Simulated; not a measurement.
Formation energies at 0 K from the unnamed program at the PBE level (PAW), against the elements in the same set-up, with no fitted corrections:

| phase | ΔH_f (eV/atom) |
|---|---|
| CuAu, L1₀ or tetragonal B2 | -0.055 |
| Cu3Au, Cu3Au type | -0.043 |
| CuAu3, Cu3Au type | -0.023 |

Question: Is CuAu3, Cu3Au type stable against these phases and the elements?

Answer: The lowest competing mixture is 0.50 CuAu + 0.50 Au (fractions of atoms) at -0.027 eV/atom, so it lies 5 meV/atom above it and would decompose at 0 K at the PBE level. The full set behind this holds at least three quarters of the ordered compounds of these elements in the selection from the Crystallography Open Database that was checked; others could only leave it as far above the lowest mixture or further.

Standing as an ambient phase not checked: CuAu3, Cu3Au type. All cells were relaxed under the symmetry of their starts (and spin orders); stability against distortions was not tested throughout. Rows with no word on spin ran without spin polarisation. Spin–orbit coupling is left out wherever it is not named.

Potentials: the later of the program's two PAW sets.

Formation energies count from the lowest solids of the elements computed at the same level, not from gases.
